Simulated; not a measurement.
An input:

Input:
```yaml
crystal:
  lattice:
    - [0.0, 3.2895, 3.2895]
    - [3.2895, 0.0, 3.2895]
    - [3.2895, 3.2895, 0.0]
  atoms:
    - { symbol: Rb, position: [0.0, 0.0, 0.0] }
    - { symbol: Cl, position: [0.5, 0.5, 0.5] }
kpoints:
  mp_grid: { grid: [6, 6, 6] }
basis: { xc_grid: 2 }
hamiltonian:
  xc: pbesol
  pseudopotentials: { kind: paw }
scf:
  occupations: { method: gaussian, width: 0.05 }
relax:
  f_tol: 0.02
  max_steps: 150
  cell: {}
output: { eigenvalues: true }
```

**Question.** How many symmetry operations and irreducible k-points will the run report?

**Answer.** 48 operations, 16 of 216 k-points.

**Question.** With a cutoff of 420 eV, how many plane waves are there at Γ in the starting cell, before it relaxes?

**Answer.** 1411.

It took very roughly 7 core-seconds on shared server cores.

Space group Fm-3m (rock salt). The cell was relaxed with PBEsol under the symmetry of its start.

Potentials: the later of the program's two PAW sets.

The program is a plane-wave DFT code.
